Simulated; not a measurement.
**MgC: reading a single point**

```
C Mg
1.0
     3.44088   -0.02358    0.02654
    -0.02358    3.35282   -0.02725
     0.02654   -0.02725    3.50833
C Mg
1 1
Direct
  0.96997 0.96203 0.98080
  0.37762 0.50206 0.58059
```

Method: BLYP, no spin polarisation; PAW, plane waves to 420 eV, 5×5×5 Γ-centred mesh, fermi-dirac occupations (width 0.0846 eV), atoms fixed.

(1) Is there a gap?

(2) Describe some of the short contacts.

(3) Which atom feels the largest force, and which way?

(4) Is it stable against the elements?

(5) Is the cell too large or too small?

Origin: a cell with some sites substituted, so it need not be a known compound. Caveats: many states at the Fermi level without spin polarisation, so a magnetic state may lie lower; the k mesh is coarse if the cell is a metal; forces of this functional can be a tenth off on these datasets; atoms or cell far from equilibrium.

## Answers

(1) It is a metal, with about 1.4 states/eV a cell as the mean within 0.25 eV of the Fermi level, mostly C p (93 %).

(2) C–Mg at 2.50 Å: least valence density 0.16 e/Å³ and ELF 0.08 there. These are pseudo-fields; inside the PAW spheres they differ from the all-electron ones.

(3) The largest is on C1 (and as large on other atoms): 0.43 eV/Å, components (0.26, -0.07, -0.33). It makes 29° with the line to a nearest neighbour, Mg2 at 2.50 Å, pointing towards it.

(4) 1.92 eV an atom against the elements' usual phases (free molecules for gases, crystals otherwise, with no correction for O₂ or N₂), so at this geometry it isn't bound against them. Relaxing would lower it.

(5) The pressure is -15.9 GPa (compression positive), so with the atoms held at these fractions the cell would first shrink. The principal stresses -16.8, -16.1, -14.6 GPa differ, so its shape would change too.

Time and hardware: the run behind this (2 atoms in its input) needed 11 s (wall time) on 2 threads (processor not recorded). The program was a development build.
